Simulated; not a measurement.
A starting guess for TiB2:

```xyz
3
Lattice="3.0005 0.0000 0.0000 -1.5003 2.5986 0.0000 0.0000 0.0000 3.2489" Properties=species:S:1:pos:R:3 pbc="T T T"
Ti     0.0000     0.0000     0.0000
B      0.0000     1.7324     1.6244
B      1.5003     0.8662     1.6244
```

Problem. What pressure does the unnamed program at the r²SCAN level (PAW) find here?

Solution. 2.8 GPa.

Problem. Cell and atoms are relaxed under the start's symmetry. What changes?

Solution. The volume grows by 0.7 % and the energy changes by -4 meV/atom; space group P6/mmm. Structure at the end of this first relaxation, on a coarse k-mesh:
```xyz
3
Lattice="3.0275 0.0000 0.0000 -1.5138 2.6219 0.0000 0.0000 0.0000 3.2150" Properties=species:S:1:pos:R:3 pbc="T T T"
Ti     0.0000     0.0000     0.0000
B      0.0000     1.7480     1.6075
B      1.5138     0.8740     1.6075
```

Symmetry was held in the r²SCAN relaxation. The run is not spin-polarised.

Potentials: the later of the program's two PAW sets.
